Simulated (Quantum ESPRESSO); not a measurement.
Ba$_{2}$LaBiO$_{6}$, space group Fm-3m (No. 225):

```
CELL_PARAMETERS angstrom
      0.00000     4.46963     4.46963
      4.46963     0.00000     4.46963
      4.46963     4.46963     0.00000
ATOMIC_POSITIONS crystal
  Ba 0.25000 0.25000 0.25000
  Ba 0.75000 0.75000 0.75000
  La 0.50000 0.50000 0.50000
  Bi 0.00000 0.00000 0.00000
  O  0.76135 0.23865 0.23865
  O  0.23865 0.76135 0.76135
  O  0.23865 0.76135 0.23865
  O  0.76135 0.23865 0.76135
  O  0.23865 0.23865 0.76135
  O  0.76135 0.76135 0.23865
```
Geometry: a computed entry of the Materials Project; it was not checked against measured cells. It is Ba2LaBiO6 in Fm-3m; whether this form has been observed was not checked. Stability against distortions was not tested. Forces on the atoms reach 0.27 eV/Å at this level. The run has no spin polarisation.

```csv
site,Wyckoff letter,site symmetry
Ba,c,-43m
La,b,m-3m
Bi,a,m-3m
O,e,4mm
```

Cores are frozen. Against all-electron runs on small test molecules, this scheme's |Vzz| missed by −2 to +6 % on O.

**Question.** Where does symmetry force the field gradient to vanish or to be axial, and what does the PAW reconstruction of the field gradient on a scalar-relativistic PBE ground state (a modified build of Quantum ESPRESSO, JTH datasets) give?

**Answer.** 
```csv
site,by symmetry,Vzz (a.u.),η_Q
Ba,vanishes (cubic site),0,–
La,vanishes (cubic site),0,–
Bi,vanishes (cubic site),0,–
O,"axial, η = 0 (an axis of order 3 or more)",0.734,0.00
```
